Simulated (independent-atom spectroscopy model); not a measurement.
Photoelectron survey of LaNi₂P₂

Material: LaNi₂P₂, density 6.834 g/cm³ (from a cell in the Crystallography Open Database). Simulated survey. Each area is atoms × Dirac-Hartree-Slater cross section × dipole angular factor (unpolarised light) × TPP-2M mean free path, with flat transmission and tabulated elemental binding energies, so there are no chemical shifts. The TPP-2M gap parameter is set to 0, which shortens the paths if the solid is an insulator. The tabulated P 2p energy lies about 5 eV above that of elemental phosphorus, near the values of phosphates. At this photon energy non-dipole terms are ignored and TPP-2M is extrapolated. Listed are full shells bound by more than 14 eV, with kinetic energy above 150 eV and area above 1 % of the strongest (a doublet is listed only if both partners pass the cuts on binding and kinetic energy, and then whole if its stronger partner passes 1 %); Auger lines and the 2s levels of N, O and F are left out, and shallow levels are bands in real solids.

Input settings:

```yaml
task: "xps"
elements: ["La", "Ni", "P"]
counts: [1, 2, 2]
density: 6.834   # g/cm^3
photon_energy: 2984.3   # eV
source_analyser_angle: 90   # deg
valence_electrons: 39
tpp_gap_parameter: 0.0   # eV
```

Conditions: photon energy 2984.3 eV, 90° between source and analyser.

```
binding energy (eV)  assignment  relative intensity
               16.2        P 3s                 1.4
               16.8    La 5p3/2                 3.7
               19.3    La 5p1/2                 2.0
               34.3       La 5s                 2.2
               66.2    Ni 3p3/2                13.2
               68.0    Ni 3p1/2                 7.0
              102.5    La 4d5/2                16.8
              105.3    La 4d3/2                12.0
              110.8       Ni 3s                14.4
              135.3     P 2p3/2                 4.0
              136.2     P 2p1/2                 2.1
              189.3        P 2s                14.8
              196.0    La 4p3/2                22.6
              205.8    La 4p1/2                11.8
              274.7       La 4s                10.9
              836.0    La 3d5/2                82.0
              852.7    Ni 2p3/2                90.4
              853.0    La 3d3/2                58.0
              870.0    Ni 2p1/2                47.2
             1008.6       Ni 2s                70.7
             1128.0    La 3p3/2                77.3
             1209.0    La 3p1/2                38.1
             1362.0       La 3s                28.5
             2145.5        P 1s               100.0
```
